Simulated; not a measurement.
Given:

LiF:
Space group P6₃mc (No. 186); a = b = 3.0883 Å, c = 4.8356 Å, α = β = 90.00°, γ = 120.00°

```json
[
 {"atom": "Li", "site": "2b", "symmetry": "3m.", "x": "0.3333", "y": "0.6667", "z": "0.3812"},
 {"atom": "F", "site": "2b", "symmetry": "3m.", "x": "0.6667", "y": "0.3333", "z": "0.4938"}
]
```

This is the HSE06-relaxed structure.

Task: All from DFT-HSE06 with PAW potentials, unless another level is named. Predict the band gap.

Result: 9.96 eV (direct).

Task: Predict the valence-band maximum.

Result: at Γ.

Space group P6_3mc (wurtzite). The first step of the workflow began from a Materials Project structure, measured or hypothetical; the Crystallography Open Database copy checked does not list it. It is not the phase usual at ambient conditions (space group No. 225). Symmetry was held in the HSE06 relaxation; its stability against distortions is not shown here. The hybrid was solved on a coarse mesh, the path and, where they were found, the r²SCAN edge points; its band edges are the extreme levels among these.

Potentials: the later of the program's two PAW sets.
